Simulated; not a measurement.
An input:

Input:
```yaml
crystal:
  lattice:
    - [0.0, 2.0166745571, 2.0166745571]
    - [2.0166745571, 0.0, 2.0166745571]
    - [2.0166745571, 2.0166745571, 0.0]
  atoms:
    - { symbol: Si, position: [0.0, 0.0, 0.0] }
    - { symbol: C, position: [0.5, 0.5, 0.5] }
kpoints:
  mp_grid: { grid: [17, 17, 17] }
basis: { xc_grid: 2 }
hamiltonian:
  xc: pbesol
  pseudopotentials: { paw: { folder: ./paw }, kind: paw }
scf:
  occupations: { method: gaussian, width: 0.05 }
relax:
  f_tol: 0.002
  max_steps: 60
  cell: { stress_tol: 0.03 }
output: { eigenvalues: true }
```

Task: How many symmetry operations and irreducible k-points will the run report?

Result: 48 operations, 165 of 4913 k-points.

Task: With a cutoff of 420 eV, how many plane waves at Γ?

Result: 331.

It took about 7 core-seconds (a rough figure) on shared server cores.

Space group Fm-3m (rock salt). This is a known high-pressure phase of the composition, computed here at zero pressure and temperature. Symmetry was held in the PBEsol relaxation; its stability against distortions is not shown here. Its formation energy is positive at this level, so the cell may be metastable or incomplete.

Potentials: the earlier of the program's two PAW sets. The files were generated under PBE; for other functionals the program regenerates the frozen cores, and for LDA and PBEsol the local potential too.

The program is a plane-wave DFT code.
